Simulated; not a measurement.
Bi at seven volumes, simple cubic (Pm-3m, No. 221; Bi on 1b) at the five larger ones and distorted to I4/mcm (No. 140) at the two smallest, r²SCAN (plane waves, PAW), shape and atoms relaxed at each. One row is withheld.

| V (Å³/atom) | P (GPa) |
|---|---|
| 31.334 | 5.57 |
| 32.367 | ? |
| 33.400 | 1.68 |
| 34.433 | 0.00 |
| 35.466 | -1.41 |
| 36.499 | -2.60 |
| 37.532 | -3.60 |

Task: Fit the shown pressures and predict the withheld one.

Result: Third-order Birch–Murnaghan: P = (3/2)B₀(x^(7/2) − x^(5/2))[1 + (3/4)(B′ − 4)(x − 1)] with x = (V₀/V)^(2/3). Least squares on the six rows gives V₀ = 34.447 Å³/atom, B₀ = 49.59 GPa, B′ = 3.67. At V = 32.367, x = 1.0424 and P = 3.46 GPa. The run itself gave 3.56 GPa. The fit joins cubic rows with a distorted one, so its B₀ and B′ are not those of the simple cubic phase alone, and the withheld row is itself distorted.

The first step of the workflow began from a Materials Project structure, measured or hypothetical; the Crystallography Open Database copy checked does not list it. It is not the phase usual at ambient conditions (space group No. 166). The relaxations used a four-atom cell with I4/mcm symmetry, which allows the distortion seen under compression; whether a distortion outside that symmetry lowers the energy is not shown. Spin–orbit coupling is left out wherever it is not named.

Potentials: the later of the program's two PAW sets.
